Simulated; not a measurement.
With the unnamed program at the PBEsol level (PAW), AlRu$_{3}$N in the anti-perovskite structure (Pm-3m) relaxes to a = 3.958 Å. Al has 12 nearest neighbours from 2.80 Å (cuboctahedral); N has 6 nearest neighbours from 1.98 Å (octahedral). Against the elements it lies at -0.14 eV/atom, with no fitted shifts.

Electronic character: metallic (no gap). Gap from PBEsol with spin–orbit coupling: none (metallic). The magnetic state found is non-magnetic (starting moments vanished).

The bulk modulus is 280 GPa. The relaxed-ion elastic constants in GPa are C11 = 505, C12 = 168, C44 = 133. The elastic constants imply a Debye temperature near 571 K. The highest mode at Γ lies at 400 cm⁻¹.

The start of the workflow was typed in or built on a structure type; neither database checked (COD, Materials Project) lists it. Whether it is the stable phase at ambient conditions was not checked. Symmetry was held in the PBEsol relaxation; its stability against distortions is not shown here. The workflow began spin-polarised and lost its moments. As this level gives no gap, shear constants depend on the k-mesh and smearing (Fermi–Dirac, 0.1 eV here). As this level gives no gap, phonon frequencies hold no LO–TO term and depend on the k-mesh and smearing (Fermi–Dirac, 0.1 eV here). The references are the lowest solids computed at this level, not always the standard phases (solids in place of the gases). Scalar-relativistic: spin–orbit coupling is off unless named, which matters more the heavier the elements.

Potentials: the earlier of the program's two PAW sets. The files were generated under PBE; for other functionals the program regenerates the frozen cores, and for LDA and PBEsol the local potential too.
